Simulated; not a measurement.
Input:

Input:
```yaml
crystal:
  lattice:
    - [4.1451392186, 0.0, 0.0]
    - [0.0, 4.1451392186, 0.0]
    - [0.0, 0.0, 4.1451392186]
  atoms:  # starting moments were set by site and are not shown
    - { symbol: Sm, position: [0.0, 0.0, 0.0] }
    - { symbol: B, position: [0.2010366681, 0.5, 0.5] }
    - { symbol: B, position: [0.7989633319, 0.5, 0.5] }
    - { symbol: B, position: [0.5, 0.2010366681, 0.5] }
    - { symbol: B, position: [0.5, 0.7989633319, 0.5] }
    - { symbol: B, position: [0.5, 0.5, 0.2010366681] }
    - { symbol: B, position: [0.5, 0.5, 0.7989633319] }
kpoints:
  mp_grid: { grid: [10, 10, 10] }
hamiltonian:
  xc: r2scan
  pseudopotentials: { kind: paw }
magnetization: { spin_polarized: true }
scf:
  occupations: { method: gaussian, width: 0.05 }
relax:
  f_tol: 0.01
  max_steps: 60
  cell: { stress_tol: 0.03 }
output: { eigenvalues: true, populations: true }
```

Output (shortened):

```
Sm: projections on atomic orbitals take those of the free atom [Kr 4d10] 4f6 5s2 5p6 5d0 6s2, of charge +0.00 (hamiltonian.pseudopotentials.projection_atoms) …
Pseudopotential: Sm, paw, valence charge 16
Pseudopotential: B, paw, valence charge 3
Functional definition: r2SCAN
Crystal: 7 atoms, lattice volume = 71.223 Å³
Basis set: ecut = 500 eV, 1839 PW (Γ), exchange–correlation on 128×128×128 points (64 copies of the dense FFT grid, shifted against one another)
Bands: 27, of which v1, the nominal top of the filled ones, is band 17 counted from 1 (16 counted from 0)
Symmetry: 48 space group operations
Space group: Pm-3m (ITA 221), of the structure as read, at distance tolerance 4.1e-5 Å
k-points: 56 of 1000
Mixer restart at iter 1: flushing history
spin=Collinear: Kerker preconditioning applied to the charge; magnetization (m = ρ↑ − ρ↓) channel mixes plain (no charge-response kernel on spin).
Mixer restart at iter 13: flushing history
Mixer restart at iter 14: flushing history
Mixer restart at iter 15: flushing history
SCF 1 converged in 24 iterations: F = -9201.564974 eV  dr2 = 8.14e-8
relax step   1: F+E_penalty+E_count = -9201.56497383 eV  Δ(F+E_penalty+E_count) = +0.000e0 eV  max|allowed force component| = 2.076e-2 eV/Å  Δτ_max = 0.0000 Å  P = +0.050 GPa  Ω = 71.223 Å³  (24 SCF iters, dr2 threshold 1.00e-7 eV, accepted)
Crystal: 7 atoms, lattice volume = 71.250 Å³
This step starts from the density that it was given
spin=Collinear: Kerker preconditioning applied to the charge; magnetization (m = ρ↑ − ρ↓) channel mixes plain (no charge-response kernel on spin).
SCF 2 converged in 7 iterations: F = -9201.564990 eV  dr2 = 9.76e-9
relax step   2: F+E_penalty+E_count = -9201.56498985 eV  Δ(F+E_penalty+E_count) = -1.602e-5 eV  max|allowed force component| = 9.582e-3 eV/Å  Δτ_max = 0.0002 Å  P = +0.001 GPa  Ω = 71.250 Å³  energy of the carried Pulay correction = -6.995e-6 eV  (7 SCF …
Crystal: 7 atoms, lattice volume = 71.250 Å³
spin=Collinear: Kerker preconditioning applied to the charge; magnetization (m = ρ↑ − ρ↓) channel mixes plain (no charge-response kernel on spin).
SCF 3 converged in 10 iterations: F = -9201.564994 eV  dr2 = 2.08e-12
relax step   3: F+E_penalty+E_count = -9201.56499378 eV  Δ(F+E_penalty+E_count) = -3.928e-6 eV  max|allowed force component| = 9.585e-3 eV/Å  Δτ_max = 0.0000 Å  P = +0.002 GPa  Ω = 71.250 Å³  stress off target by 1.50e-3 GPa  SCF on the basis re-selected at …
the relaxation's final electronic state is not compared with the one that a single-point calculation of its input finds at the relaxed geometry …
SCF converged after 10 iterations
Stability not checked (another_mixer)
Magnetization: 5.7702 μB (19.8851 up, 14.1149 down)
Absolute magnetization: 5.8539 μB (∫|ρ↑−ρ↓|, with the PAW one-centre terms)
Spin contamination: 0.0277 ħ² per cell (⟨S²⟩ above its minimum at these occupations)
Per-site moments (μB) at R_I (Å): [(5.629366405317062, 1.25715877207866), (-0.004241028426293339, 0.6877479539117177), (-0.004241028426293308, 0.6877479539117177), (-0.004241028426293454, 0.6877479539117177), (-0.0042410284262934415, 0.6877479539117177), …
Free energy (F): -9201.564994 eV
Harris-Foulkes:  -9201.564994 eV  (|F-HF|=9.09e-12)
Internal energy: -9201.559085 eV  (E = F + TS)
E sigma→0 (E₀):  -9201.562040 eV
Entropy (-TS):   -0.005908 eV (-0.844 meV/atom)
Fermi energy:    11.505773 eV
--- Per-component energies (eV) ---
  E_band       = 57.231096
  E_kinetic    = 633.400668
  E_local      = -1603.241375  (includes V_loc(G=0)·N_el)
  E_nonlocal   = 470.099164
  E_hartree    = 615.315126
  E_xc         = -359.463331
  E_vxc        = -463.436447  (∫ρ·V_xc dr)
  E_paw        = -6729.069582  (= ΣΔE_a)
  E_vpaw       = -234.111500  (= ΣTr[D̂ρ^β])
  E_aug_tail   = -0.000009  (compensation charges beyond the density's cutoff)
  E_vtau       = 23.890409  (kinetic-family band-sum trace: ∫τ·v_τ [+ j·A + Jᵃ·Aᵃ] dr)
  E_ewald      = -2228.709273
  E_core_change = 0.109526  (= ΣΔE_core)
  E_smearing   = -0.005908  (= −TS)
  E_closure    = 0.000000  (closes the sum)
  Σ components = -9201.564994   (vs F -9201.564994, Δ=0.00e0)
--- Forces (eV/Å), atoms counted from 1 ---
  atom   1  Sm     0.00000000     0.00000000     0.00000000
  atom   2  B      0.00958466     0.00000000     0.00000000
  atom   3  B     -0.00958466     0.00000000     0.00000000
  atom   4  B      0.00000000     0.00958466     0.00000000
  atom   5  B      0.00000000    -0.00958466     0.00000000
  atom   6  B      0.00000000     0.00000000     0.00958466
  atom   7  B      0.00000000     0.00000000    -0.00958466
  max |Σ_I F_I| component: 8.10e-18 eV/Å
--- Stress (GPa, compression-positive) ---
        0.001502       0.000000       0.000000
        0.000000       0.001502       0.000000
        0.000000       0.000000       0.001502
  P = ⅓ Tr σ = 0.0015 GPa (0.015 kbar)
--- Band table (eV; the first three rows and the last of 112) ---
  k-point 0 ↑: bands = ["-30.0166", "-8.9544", "-8.9544", "-8.9544", "-4.6471", "3.4900", "3.7899", "3.7899", "3.7899", "4.7359", "4.7359", "10.1961", "10.1961", "10.1961", "10.2490", "10.2490", "10.2490", "11.4434", "11.4434", "11.4434", "12.3416", …
  k-point 1 ↑: bands = ["-30.0160", "-8.9809", "-8.9515", "-8.9515", "-4.5961", "2.8141", "3.8068", "3.8068", "3.9582", "4.7725", "5.3799", "9.7801", "9.7801", "10.2241", "10.2427", "10.4153", "10.4153", "11.4311", "11.4581", "11.4581", "12.3613", "12.7293", …
  k-point 2 ↑: bands = ["-30.0143", "-9.0488", "-8.9440", "-8.9440", "-4.4584", "1.9555", "3.8525", "3.8525", "4.1015", "4.8735", "6.4736", "9.1992", "9.1992", "10.2179", "10.2988", "10.4788", "10.4788", "11.3995", "11.4804", "11.4804", "11.7580", "12.4212", …
  k-point 55 ↓: bands = ["-26.9425", "-6.9453", "-6.9453", "-6.9453", "-3.6764", "1.4336", "1.4336", "1.4336", "6.7522", "6.7522", "6.7522", "9.5513", "9.5513", "9.5513", "14.8414", "16.2444", "16.2444", "16.2444", "16.2627", "16.2627", "16.2627", "17.1987", …
--- Relaxed structure (2 steps of the walk, 2 accepted, 1 SCFs on fresh bases) ---
  F+E_penalty+E_count = -9201.56499378 eV   max|allowed force component| = 9.585e-3 eV/Å   (the final SCF, on the basis selected at the relaxed cell)
  cell:  # Å, volume = 71.2497 Å³
    - [4.145665585536322, 0.0, 0.0]
    - [0.0, 4.145665585536322, 0.0]
    - [0.0, 0.0, 4.145665585536322]
  atoms:
    - { symbol: Sm, position: [0.0, 0.0, 0.0] }
    - { symbol: B, position: [0.2010856559288798, 0.49999999999999994, 0.49999999999999994] }
    - { symbol: B, position: [0.7989143440711202, 0.49999999999999994, 0.49999999999999994] }
    - { symbol: B, position: [0.49999999999999994, 0.2010856559288798, 0.49999999999999994] }
    - { symbol: B, position: [0.49999999999999994, 0.7989143440711202, 0.49999999999999994] }
    - { symbol: B, position: [0.49999999999999994, 0.49999999999999994, 0.2010856559288798] }
    - { symbol: B, position: [0.49999999999999994, 0.49999999999999994, 0.7989143440711202] }
--- Löwdin populations: 7 sites ---
  site symbol       q [e]    m [muB]
     0     Sm     15.1908     5.7847
     1      B      3.1199    -0.0032
     2      B      3.1199    -0.0032
     3      B      3.1199    -0.0032
     4      B      3.1199    -0.0032
     5      B      3.1199    -0.0032
     6      B      3.1199    -0.0032
  spilling = 0.002640 (of n_electrons = 34.000000)
```

Cost: about 120 core-seconds (a rough figure) on shared cores.

The first step of the workflow began from a Materials Project structure, measured or hypothetical; the Crystallography Open Database files this formula in space group No. 221, but the cells were not matched. Whether it is the stable phase at ambient conditions was not checked. Symmetry was held in the r²SCAN relaxation; its stability against distortions is not shown here. The run shown started spin-polarised and ended ferromagnetic, the only order run, not a proven ground state. The cell computed holds one magnetic atom, so no antiferromagnetic order was within reach. The 4f shell is in the valence, and the state reached may lie above the lowest one. No Hubbard U is applied. Scalar-relativistic: spin–orbit coupling is off unless named, which matters more the heavier the elements.

Potentials: the later of the program's two PAW sets.

The program is a plane-wave DFT code.
